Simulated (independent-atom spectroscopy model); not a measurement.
## Photoelectron survey of MnCo

Material: MnCo, density 8.137 g/cm³ (from a DFT-relaxed cell). Peak areas are calculated for a homogeneous solid (computed cross sections, dipole angular factors, TPP-2M paths, tabulated binding energies of the elements, no chemical shifts). The TPP-2M gap parameter is set to 0, which shortens the paths if the solid is an insulator. Listed are full shells bound by more than 14 eV, with kinetic energy above 150 eV and area above 1 % of the strongest (a doublet is listed only if both partners pass the cuts on binding and kinetic energy, and then whole if its stronger partner passes 1 %); Auger lines and the 2s levels of N, O and F are left out, and shallow levels are bands in real solids.

Conditions: photon energy 1486.7 eV, 54.7° between source and analyser.

```tsv
binding energy (eV)	assignment	relative intensity
47.2	Mn 3p	19.5
58.9	Co 3p3/2	17.3
59.9	Co 3p1/2	9.0
82.3	Mn 3s	9.1
101.0	Co 3s	11.0
638.7	Mn 2p3/2	82.7
649.9	Mn 2p1/2	42.4
769.1	Mn 2s	35.2
778.1	Co 2p3/2	100.0
793.2	Co 2p1/2	51.0
925.1	Co 2s	34.1
```

Q: How do the shares of the listed intensity compare with the atomic fractions?

A: Co: 54.1 % of the intensity, 50.0 % of the atoms; Mn: 45.9 % of the intensity, 50.0 % of the atoms. Subshell cross sections and mean free paths differ from peak to peak.
